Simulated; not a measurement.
Input and command of a calculation (plane waves; scalar-relativistic PAW potentials unless the input names others):

```yaml
crystal:
  lattice:
    - [4.0974664424, 0.0, 0.0]
    - [0.0, 8.2451045762, 0.0]
    - [0.0, 0.0, 5.1409405203]
  atoms:
    - { symbol: Ti, position: [0.0, 0.5, 0.05075], spin: 2.0 }
    - { symbol: Ti, position: [0.5, 0.5, 0.55075] }
    - { symbol: Ti, position: [0.5, 0.0, 0.55075] }
    - { symbol: Ti, position: [0.0, 0.0, 0.05075] }
    - { symbol: Pb, position: [0.0, 0.75, 0.55075] }
    - { symbol: Pb, position: [0.0, 0.25, 0.55075] }
    - { symbol: Pb, position: [0.5, 0.25, 0.05075] }
    - { symbol: Pb, position: [0.5, 0.75, 0.05075] }
basis:
  ecutwfc: 420
kpoints:
  mp_grid: { grid: [10, 6, 8] }
hamiltonian:
  xc: pbe
scf:
  occupations: { method: gaussian, width: 0.1 }
  max_iter: 100
output:
  forces: true
  eigenvalues: true
  stress: true
```

```bash
dft run input.yaml --threads 2 --pin off --max-ram 5120MiB --backend cpu --events-out ev --progress --plain --runs-dir out
```

Will this input run?

The program refuses it, because of a moment without spin polarisation (crystal.atoms[0].spin: not typed → 2.0). Without that key it is accepted.

Abridged log:
```
Error: inconsistent input (magnetization.spin_polarized): false but per-atom `spin:`, `per_species`, `initial_magnetization`, `magnetic_field`, or `spin_locking` is set
```